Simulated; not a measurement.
Relaxed hypothetical NbP (CsCl type):

```xyz
4
Lattice="6.1583 0.0000 0.0000 0.0000 3.0792 0.0000 0.0000 0.0000 3.0792" Properties=species:S:1:pos:R:3 pbc="T T T"
Nb     0.0000     0.0000     0.0000
Nb     3.0792     0.0000     0.0000
P      1.5396     1.5396     1.5396
P      4.6187     1.5396     1.5396
```

A phonon eigenvector at X = (0.5, 0.0, 0.0) is frozen into this cell: atom i moves by Q times the vector below, so Q is the largest atomic displacement, in Å. The cell is held. It is one choice among 2 degenerate patterns. (q is in reciprocal vectors of the primitive cell; the cell shown is doubled to hold the pattern.)

| atom | x | y | z |
|---|---|---|---|
| P3 | 0.000 | 0.000 | -1.000 |
| P4 | 0.000 | 0.000 | 1.000 |

Atoms not listed stay in place.

The numbers are results of PBEsol (plane waves to 420 eV, PAW, scalar-relativistic), not measurements. k mesh 8×15×15 (Γ-centred), Fermi-Dirac smearing 0.05 eV. E stands for the smeared free energy. With partly filled bands, energies and forces of such displacements shift with the k mesh and the smearing. NbP is run without spin polarisation. NbP was placed on the CsCl prototype; in this space group it isn't among the measured cells at hand, so it is a hypothetical phase, unless it forms under other conditions. NbP was relaxed with its symmetry unable to fall. The zero of ΔE is the undisplaced structure.

```csv
Q (Å),ΔE (meV/cell)
-0.100,68
-0.067,30
-0.033,7
0.000,0
0.033,7
0.067,30
0.100,68
```

Question: Which DFPT wavenumber at X = (0.5, 0.0, 0.0) belongs to this mode?
A) 308 cm⁻¹
B) 243 cm⁻¹
C) 114 cm⁻¹

Answer: B, 243 cm⁻¹. The curvature of the scan gives 243 cm⁻¹

(A displaced cell: forces are minus the slopes of the energy, force constants its curvatures, and phonons follow from these.)
